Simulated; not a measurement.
Input file for the program:

Input:
```yaml
crystal:
  lattice:
    - [4.6222647493, 0.0, 0.0]
    - [0.0, 4.6222647493, 0.0]
    - [0.0, 0.0, 3.0464082861]
  atoms:
    - { symbol: Mg, position: [0.0, 0.0, 0.0] }
    - { symbol: Mg, position: [0.5, 0.5, 0.5] }
    - { symbol: F, position: [0.3029783186, 0.3029783186, 0.0] }
    - { symbol: F, position: [0.1970216814, 0.8029783186, 0.5] }
    - { symbol: F, position: [0.6970216814, 0.6970216814, 0.0] }
    - { symbol: F, position: [0.8029783186, 0.1970216814, 0.5] }
kpoints:
  mp_grid: { grid: [6, 6, 9] }
  band_path:
    path:
      - [[0.0, 0.0, 0.0], [0.0, 0.5, 0.0], [0.5, 0.5, 0.0], [0.0, 0.0, 0.0], [0.0, 0.0, 0.5], [0.0, 0.5, 0.5], [0.5, 0.5, 0.5], [0.0, 0.0, 0.5]]  # Γ-X-M-Γ-Z-R-A-Z
      - [[0.0, 0.5, 0.0], [0.0, 0.5, 0.5]]  # X-R
      - [[0.5, 0.5, 0.0], [0.5, 0.5, 0.5]]  # M-A
      - [VBM, CBM]
    npoints: 12
hamiltonian:
  xc: r2scan
  pseudopotentials: { kind: paw }
scf:
  n_extra_bands: 12
  convergence: { dr2_threshold: 0.0000000001 }
  occupations: { method: fixed }
checkpoint: { write: static.run }
output:
  forces: true
  stress: true
  eigenvalues: true
  cutoff_correction: 700 eV
  dos:
    e_range: [-15.0, 12.0]
    de: 0.05
    nscf_kmesh: { grid: [9, 9, 14] }
    projected: { site_lists: { cell: [F, Mg] } }
```

Output (shortened):

```
Pseudopotential: Mg, paw, valence charge 10
Pseudopotential: F, paw, valence charge 7
Functional definition: r2SCAN
Crystal: 6 atoms, lattice volume = 65.088 Å³
Basis set: ecut = 500 eV, 1679 PW (Γ), exchange–correlation on 144×144×96 points (64 copies of the dense FFT grid, shifted against one another)
Bands: 36, of which v1, the nominal top of the filled ones, is band 24 counted from 1 (23 counted from 0)
Symmetry: 16 space group operations
Space group: P42/mnm (ITA 136), of the structure as read, at distance tolerance 4.0e-5 Å
k-points: 50 of 324
SCF iter   1: F=—  HF=-7103.122985 eV  |F-HF|=—  |Δ(HF+E_count)|=         —  Δρ=8.86e-3  dr2=3.25e-2  dr2_τ=1.44e-1  ethr=1.77e-3  ⟨swp⟩=4.9  Hψ=6911  notcnv=0  defer=486
preconditioner: auto → Resta (q_TF=auto, 2.593 Å⁻¹)
SCF iter   2: F=—  HF=-7103.246709 eV  |F-HF|=—  |Δ(HF+E_count)|=   1.24e-1  Δρ=4.02e-3  dr2=4.10e-3  dr2_τ=8.49e-4  ethr=6.77e-5  ⟨swp⟩=3.0  Hψ=3542  notcnv=0  defer=497
SCF iter   3: F=—  HF=-7103.246985 eV  |F-HF|=—  |Δ(HF+E_count)|=   2.76e-4  Δρ=1.19e-3  dr2=5.80e-4  dr2_τ=7.45e-5  ethr=8.53e-6  ⟨swp⟩=3.0  Hψ=2111  notcnv=0  defer=497
SCF iter   4: F=—  HF=-7103.246923 eV  |F-HF|=—  |Δ(HF+E_count)|=   6.16e-5  Δρ=3.12e-4  dr2=2.21e-5  dr2_τ=4.67e-6  ethr=1.21e-6  ⟨swp⟩=2.3  Hψ=2207  notcnv=0  defer=497
SCF iter   5: F=—  HF=-7103.246923 eV  |F-HF|=—  |Δ(HF+E_count)|=   7.14e-7  Δρ=4.87e-5  dr2=6.68e-7  dr2_τ=2.71e-7  ethr=4.61e-8  ⟨swp⟩=2.0  Hψ=2133  notcnv=0  defer=309
SCF iter   6: F=—  HF=-7103.246924 eV  |F-HF|=—  |Δ(HF+E_count)|=   1.85e-6  Δρ=6.95e-6  dr2=8.14e-9  dr2_τ=4.59e-9  ethr=1.39e-9  ⟨swp⟩=2.0  Hψ=2514  notcnv=0  defer=306
SCF iter   7: F=—  HF=-7103.246924 eV  |F-HF|=—  |Δ(HF+E_count)|=   1.19e-8  Δρ=1.16e-6  dr2=4.68e-10  dr2_τ=8.40e-11  ethr=1.70e-11  ⟨swp⟩=2.0  Hψ=2694  notcnv=0  defer=306
SCF iter   8: F=-7103.246924 eV  HF=-7103.246924 eV  |F-HF|=1.82e-12  |Δ(HF+E_count)|=  6.37e-10  Δρ=1.16e-7  dr2=6.16e-12  dr2_τ=7.37e-13  ethr=1.00e-12  ⟨swp⟩=10.7  Hψ=10373  notcnv=0
SCF 1 converged in 8 iterations: F = -7103.246924 eV  dr2 = 6.16e-12
NSCF: frozen V_eff on 40 k-points
NSCF: frozen V_eff on 40 k-points
NSCF: frozen V_eff on 27 k-points
NSCF: frozen V_eff on 5 k-points
NSCF: frozen V_eff on 5 k-points
NSCF: frozen V_eff on 5 k-points
NSCF: frozen V_eff on 5 k-points
NSCF: frozen V_eff on 5 k-points
NSCF: frozen V_eff on 124 k-points
NSCF: frozen V_eff on 120 k-points
SCF converged after 8 iterations
Free energy (F): -7103.246924 eV
Harris-Foulkes:  -7103.246924 eV  (|F-HF|=1.82e-12)
Internal energy: -7103.246924 eV  (E = F + TS)
E sigma→0 (E₀):  -7103.246924 eV
Estimated correction to a cutoff of 700 eV: -0.029213 eV
Fermi energy:    1.804595 eV
--- Per-component energies (eV) ---
  E_band       = -875.959646
  E_kinetic    = 992.765556
  E_local      = -5312.590371  (includes V_loc(G=0)·N_el)
  E_nonlocal   = 482.006211
  E_hartree    = 1918.461970
  E_xc         = -375.342576
  E_vxc        = -549.856433  (∫ρ·V_xc dr)
  E_paw        = -1405.698542  (= ΣΔE_a)
  E_vpaw       = -365.241071  (= ΣTr[D̂ρ^β])
  E_aug_tail   = 0.004277  (compensation charges beyond the density's cutoff)
  E_vtau       = 40.028335  (kinetic-family band-sum trace: ∫τ·v_τ [+ j·A + Jᵃ·Aᵃ] dr)
  E_ewald      = -3402.675467
  E_core_change = -0.177982  (= ΣΔE_core)
  E_smearing   =  0.000000  (= −TS)
  E_closure    =  0.000000  (closes the sum)
  Σ components = -7103.246924   (vs F -7103.246924, Δ=0.00e0)
  [band-id]    e_kinetic+e_local+e_nonlocal+2·e_hartree+e_vxc+e_vpaw+e_augmentation_tail+e_vtau = -875.959556   (vs E_band -875.959646, Δ=8.95e-5)
--- Forces (eV/Å), atoms counted from 1 ---
  atom   1  Mg     0.00000000     0.00000000     0.00000000
  atom   2  Mg     0.00000000     0.00000000     0.00000000
  atom   3  F     -0.00119015    -0.00119015     0.00000000
  atom   4  F      0.00119015    -0.00119015     0.00000000
  atom   5  F      0.00119015     0.00119015     0.00000000
  atom   6  F     -0.00119015     0.00119015     0.00000000
  max |Σ_I F_I| component: 4.34e-19 eV/Å
--- Stress (GPa, compression-positive) ---
       -0.018749       0.000000       0.000000
        0.000000      -0.018749       0.000000
        0.000000       0.000000      -0.021410
  P = ⅓ Tr σ = -0.0196 GPa (-0.196 kbar)
--- Band table (eV; the first three rows and the last of 50) ---
  k-point 0: bands = ["-71.3995", "-71.3986", "-36.5361", "-36.5361", "-36.5066", "-36.5066", "-36.5026", "-36.4989", "-20.0584", "-19.2460", "-19.2460", "-19.1882", "-2.2229", "-0.7067", "-0.2727", "-0.2727", "-0.0845", "-0.0593", "0.5846", "0.5846", …
  k-point 1: bands = ["-71.3992", "-71.3983", "-36.5345", "-36.5345", "-36.5079", "-36.5066", "-36.5066", "-36.5044", "-20.0129", "-19.2395", "-19.2395", "-19.1925", "-2.1449", "-0.6229", "-0.2342", "-0.2342", "-0.2018", "-0.1016", "0.4772", "0.4772", …
  k-point 2: bands = ["-71.3985", "-71.3978", "-36.5303", "-36.5303", "-36.5213", "-36.5185", "-36.5065", "-36.5065", "-19.8876", "-19.2233", "-19.2233", "-19.2130", "-1.9275", "-0.4703", "-0.3825", "-0.2456", "-0.1563", "-0.1563", "0.2512", "0.2512", …
  k-point 49: bands = ["-71.3969", "-71.3969", "-36.5455", "-36.5455", "-36.5218", "-36.5218", "-36.5073", "-36.5073", "-19.4032", "-19.4032", "-19.2340", "-19.2340", "-1.8898", "-1.8898", "-1.1876", "-1.1876", "0.3488", "0.3488", "0.4271", "0.4271", …
```

Cost: very roughly 50 core-seconds on shared cores.

Space group P4_2/mnm (rutile). The r²SCAN relaxation kept the symmetry of its start.

Potentials: the later of the program's two PAW sets.

The program is a plane-wave DFT code.
